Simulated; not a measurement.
## Band structure of ScAl

```
Sc Al
1.0
     2.16340   -5.25022    0.00000
     2.16340    5.25022    0.00000
     0.00000    0.00000    3.77129
Sc Al
2 2
Cartesian
  2.1634 -3.8293 2.8285
  2.1634 3.8293 0.9428
  2.1634 -0.8873 2.8285
  2.1634 0.8873 0.9428
```

Atom numbers follow the list: Sc1, Sc2, Al3, Al4.

The conventional cell has a = 4.327 Å, b = 10.500 Å, c = 3.771 Å, α = 90.00°, β = 90.00°, γ = 90.00°. Sc (atom 1) has 7 Al at 2.92 to 3.16 Å as nearest neighbours. Al (atom 3) has 2 Al at 2.59 Å and 5 Sc at 2.92 to 2.94 Å as nearest neighbours.

The cell is the one relaxed in the Materials Project (mp-999206), not relaxed further here; entries there can be hypothetical.

Computed with DFT, r2SCAN, all-electron LAPW, scalar-relativistic.

Settings: a Γ-centred 10×10×11 k mesh, Fermi–Dirac smearing of 0.05 eV, basis error target 1 meV/atom, no spin polarisation.

Points in fractions of the reciprocal vectors of this cell: Γ (0, 0, 0), Y (-0.5, 0.5, 0), C0 (-0.292, 0.708, 0), Σ0 (0.292, 0.292, 0), Z (0, 0, 0.5), A0 (0.292, 0.292, 0.5), E0 (-0.292, 0.708, 0.5), T (-0.5, 0.5, 0.5). The path joins them by straight lines in the order Γ–Y–C0–Σ0–Γ–Z–A0–E0–T; legs that retrace an earlier one aren't tabulated. Energies are in eV from the Fermi level.

(1) List the levels at Z between -8 and 1 eV.

(2) List the levels at C0 between -8 and 1 eV.

(3) List the levels at Y between -8 and 1 eV.

(4) What is the band gap?

## Answers

(1) -5.62 (×2), -1.21 (×2), -0.64 (×2), -0.39 (×2).

(2) -7.02, -4.16, -3.91, -0.77, -0.74, 0.06.

(3) -7.68, -5.55, -0.71, -0.66, 0.01, 0.42, 0.70.

(4) none: bands cross the Fermi level, a metal.

Cost: the run behind this (4 atoms in its input) took 78 s on one thread of Arm Neoverse V2, with a peak memory of 0.85 GiB. Command: `dft run input.yaml --threads 1 --pin off --max-ram 4096MiB --backend cpu --events-out ev --progress --plain --runs-dir out`. The host was shared with other jobs. The program was a development build.
